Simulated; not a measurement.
ReC (rock salt, Fm-3m) at seven volumes, PBEsol (plane waves, PAW), scaled uniformly. One row is withheld.

| V (Å³/atom) | P (GPa) |
|---|---|
| 9.114 | 46.16 |
| 9.414 | 28.25 |
| 9.715 | 12.99 |
| 10.015 | 0.00 |
| 10.315 | ? |
| 10.616 | -20.33 |
| 10.916 | -28.25 |

Fit the shown pressures and predict the withheld one.

P = (3/2)B₀(x^(7/2) − x^(5/2))[1 + (3/4)(B′ − 4)(x − 1)] with x = (V₀/V)^(2/3). Least squares on the six rows gives V₀ = 10.016 Å³/atom, B₀ = 397 GPa, B′ = 4.42. At V = 10.315, x = 0.9806 and P = -10.94 GPa. The run itself gave -11.01 GPa.

The start of the workflow was typed in or built on a structure type; neither database checked (COD, Materials Project) lists it. Its standing as an ambient phase is unchecked. Symmetry was held in the PBEsol relaxation. At this level the phase is mechanically unstable. The run is not spin-polarised. Its formation energy is positive at this level, so the cell may be metastable or incomplete. Spin–orbit coupling is left out wherever it is not named.

Potentials: the earlier of the program's two PAW sets. The files were generated under PBE; for other functionals the program regenerates the frozen cores, and for LDA and PBEsol the local potential too.
